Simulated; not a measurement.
Input:

Input:
```yaml
crystal:
  lattice:
    - [6.809208563, 0.0, 0.0]
    - [0.0, 6.809208563, 0.0]
    - [0.0, 0.0, 4.3603423596]
  atoms:
    - { symbol: Ca, position: [0.0, 0.0, 0.0] }
    - { symbol: Ca, position: [0.5, 0.5, 0.5] }
    - { symbol: Br, position: [0.8019426968, 0.1980573032, 0.5] }
    - { symbol: Br, position: [0.1980573032, 0.8019426968, 0.5] }
    - { symbol: Br, position: [0.3019426968, 0.3019426968, 0.0] }
    - { symbol: Br, position: [0.6980573032, 0.6980573032, 0.0] }
kpoints:
  mp_grid: { grid: [4, 4, 7] }
  band_path:
    path:
      - [[0.0, 0.0, 0.0], [0.0, 0.5, 0.0], [0.5, 0.5, 0.0], [0.0, 0.0, 0.0], [0.0, 0.0, 0.5], [0.0, 0.5, 0.5], [0.5, 0.5, 0.5], [0.0, 0.0, 0.5]]  # Γ-X-M-Γ-Z-R-A-Z
      - [[0.0, 0.5, 0.0], [0.0, 0.5, 0.5]]  # X-R
      - [[0.5, 0.5, 0.0], [0.5, 0.5, 0.5]]  # M-A
      - [VBM, CBM]
    npoints: 12
hamiltonian:
  xc: r2scan
  pseudopotentials: { kind: paw }
scf:
  n_extra_bands: 12
  convergence: { dr2_threshold: 0.0000000001 }
  occupations: { method: fixed }
checkpoint: { write: static.run }
output:
  forces: true
  stress: true
  eigenvalues: true
  cutoff_correction: 700 eV
  dos:
    e_range: [-15.0, 12.0]
    de: 0.05
    nscf_kmesh: { grid: [6, 6, 10] }
    projected: { site_lists: { cell: [Br, Ca] } }
```

Output (shortened):

```
Pseudopotential: Ca, paw, valence charge 10
Pseudopotential: Br, paw, valence charge 7
Functional definition: r2SCAN
Crystal: 6 atoms, lattice volume = 202.169 Å³
Basis set: ecut = 500 eV, 5119 PW (Γ), exchange–correlation on 200×200×128 points (64 copies of the dense FFT grid, shifted against one another)
Bands: 36, of which v1, the nominal top of the filled ones, is band 24 counted from 1 (23 counted from 0)
Symmetry: 16 space group operations
Space group: P42/mnm (ITA 136), of the structure as read, at distance tolerance 5.9e-5 Å
k-points: 24 of 112
SCF iter   1: F=—  HF=-14828.536255 eV  |F-HF|=—  |Δ(HF+E_count)|=         —  Δρ=3.56e-3  dr2=3.73e-2  dr2_τ=1.66e-2  ethr=1.77e-3  ⟨swp⟩=5.8  Hψ=3512  notcnv=0  defer=211
preconditioner: auto → Resta (q_TF=auto, 2.147 Å⁻¹)
SCF iter   2: F=—  HF=-14828.599452 eV  |F-HF|=—  |Δ(HF+E_count)|=   6.32e-2  Δρ=1.52e-3  dr2=6.90e-3  dr2_τ=3.22e-4  ethr=7.78e-5  ⟨swp⟩=3.3  Hψ=1717  notcnv=0  defer=240
SCF iter   3: F=—  HF=-14828.598287 eV  |F-HF|=—  |Δ(HF+E_count)|=   1.16e-3  Δρ=3.54e-4  dr2=3.28e-4  dr2_τ=2.87e-5  ethr=1.44e-5  ⟨swp⟩=3.4  Hψ=1385  notcnv=0  defer=239
SCF iter   4: F=—  HF=-14828.598338 eV  |F-HF|=—  |Δ(HF+E_count)|=   5.09e-5  Δρ=7.49e-5  dr2=1.46e-5  dr2_τ=3.14e-6  ethr=6.83e-7  ⟨swp⟩=2.0  Hψ=1077  notcnv=0  defer=239
SCF iter   5: F=—  HF=-14828.598344 eV  |F-HF|=—  |Δ(HF+E_count)|=   5.59e-6  Δρ=1.90e-5  dr2=1.07e-6  dr2_τ=5.48e-8  ethr=3.04e-8  ⟨swp⟩=3.0  Hψ=1416  notcnv=0  defer=236
SCF iter   6: F=—  HF=-14828.598160 eV  |F-HF|=—  |Δ(HF+E_count)|=   1.83e-4  Δρ=4.62e-6  dr2=3.47e-8  dr2_τ=5.23e-9  ethr=2.22e-9  ⟨swp⟩=2.0  Hψ=1155  notcnv=0  defer=223
SCF iter   7: F=—  HF=-14828.598161 eV  |F-HF|=—  |Δ(HF+E_count)|=   3.42e-8  Δρ=9.13e-7  dr2=1.53e-9  dr2_τ=1.72e-10  ethr=7.22e-11  ⟨swp⟩=2.0  Hψ=1124  notcnv=0  defer=223
SCF iter   8: F=-14828.598161 eV  HF=-14828.598161 eV  |F-HF|=2.55e-11  |Δ(HF+E_count)|=   1.97e-9  Δρ=1.07e-7  dr2=2.47e-11  dr2_τ=3.44e-12  ethr=1.00e-12  ⟨swp⟩=17.8  Hψ=6999  notcnv=0
SCF 1 converged in 8 iterations: F = -14828.598161 eV  dr2 = 2.47e-11
NSCF: frozen V_eff on 40 k-points
NSCF: frozen V_eff on 40 k-points
NSCF: frozen V_eff on 19 k-points
NSCF: frozen V_eff on 5 k-points
NSCF: frozen V_eff on 5 k-points
NSCF: frozen V_eff on 5 k-points
NSCF: frozen V_eff on 5 k-points
NSCF: frozen V_eff on 124 k-points
NSCF: frozen V_eff on 60 k-points
SCF converged after 8 iterations
Free energy (F): -14828.598161 eV
Harris-Foulkes:  -14828.598161 eV  (|F-HF|=2.55e-11)
Internal energy: -14828.598161 eV  (E = F + TS)
E sigma→0 (E₀):  -14828.598161 eV
Estimated correction to a cutoff of 700 eV: -0.009550 eV
Fermi energy:    1.673408 eV
--- Per-component energies (eV) ---
  E_band       = -474.696000
  E_kinetic    = 1092.770906
  E_local      = -2816.367202  (includes V_loc(G=0)·N_el)
  E_nonlocal   = 405.717914
  E_hartree    = 905.411033
  E_xc         = -1279.504996
  E_vxc        = -849.853848  (∫ρ·V_xc dr)
  E_paw        = -10807.872194  (= ΣΔE_a)
  E_vpaw       = -164.604642  (= ΣTr[D̂ρ^β])
  E_aug_tail   = -0.000008  (compensation charges beyond the density's cutoff)
  E_vtau       = 46.818920  (kinetic-family band-sum trace: ∫τ·v_τ [+ j·A + Jᵃ·Aᵃ] dr)
  E_ewald      = -2327.679508
  E_core_change = -1.074105  (= ΣΔE_core)
  E_smearing   =  0.000000  (= −TS)
  E_closure    = 0.000000  (closes the sum)
  Σ components = -14828.598161   (vs F -14828.598161, Δ=0.00e0)
  [band-id]    e_kinetic+e_local+e_nonlocal+2·e_hartree+e_vxc+e_vpaw+e_augmentation_tail+e_vtau = -474.695894   (vs E_band -474.696000, Δ=1.06e-4)
--- Forces (eV/Å), atoms counted from 1 ---
  atom   1  Ca     0.00000000     0.00000000     0.00000000
  atom   2  Ca     0.00000000     0.00000000     0.00000000
  atom   3  Br     0.00025760    -0.00025760     0.00000000
  atom   4  Br    -0.00025760     0.00025760     0.00000000
  atom   5  Br     0.00025760     0.00025760     0.00000000
  atom   6  Br    -0.00025760    -0.00025760     0.00000000
  max |Σ_I F_I| component: 1.52e-18 eV/Å
--- Stress (GPa, compression-positive) ---
       -0.002108       0.000000       0.000000
        0.000000      -0.002108       0.000000
        0.000000       0.000000      -0.001676
  P = ⅓ Tr σ = -0.0020 GPa (-0.020 kbar)
--- Band table (eV; the first three rows and the last of 24) ---
  k-point 0: bands = ["-39.1510", "-39.1506", "-19.3035", "-19.3035", "-19.2773", "-19.2773", "-19.2652", "-19.2619", "-12.1013", "-11.7300", "-11.6763", "-11.6763", "-1.3529", "-0.2366", "-0.2093", "0.1168", "0.1168", "0.3498", "0.3995", "0.3995", "1.1464", …
  k-point 1: bands = ["-39.1508", "-39.1503", "-19.3001", "-19.3001", "-19.2767", "-19.2767", "-19.2752", "-19.2724", "-12.0566", "-11.7198", "-11.6819", "-11.6819", "-1.2554", "-0.2221", "-0.1165", "0.0569", "0.0569", "0.1712", "0.4353", "0.4353", "0.8380", …
  k-point 2: bands = ["-39.1501", "-39.1498", "-19.2977", "-19.2959", "-19.2923", "-19.2923", "-19.2754", "-19.2754", "-11.9445", "-11.7077", "-11.6946", "-11.6946", "-0.9990", "-0.2225", "-0.1595", "-0.0098", "-0.0098", "0.1476", "0.2286", "0.4569", …
  k-point 23: bands = ["-39.1495", "-39.1495", "-19.3150", "-19.3150", "-19.2866", "-19.2866", "-19.2740", "-19.2740", "-11.7610", "-11.7610", "-11.7185", "-11.7185", "-0.9548", "-0.9548", "-0.4424", "-0.4424", "0.2701", "0.2701", "0.4288", "0.4288", …
```

Cost: roughly 2.0 core-minutes on shared cores.

Space group P4_2/mnm (rutile). The first step of the workflow began from a Materials Project structure, measured or hypothetical; the Crystallography Open Database copy checked does not list it. COD files the formula under space group No. 58, so this cell is another polymorph or a model. Its standing as an ambient phase is unchecked. Symmetry was held in the r²SCAN relaxation; whether a distortion lowers the energy is not shown. Spin–orbit coupling is left out wherever it is not named.

Potentials: the later of the program's two PAW sets.

The program is a plane-wave DFT code.
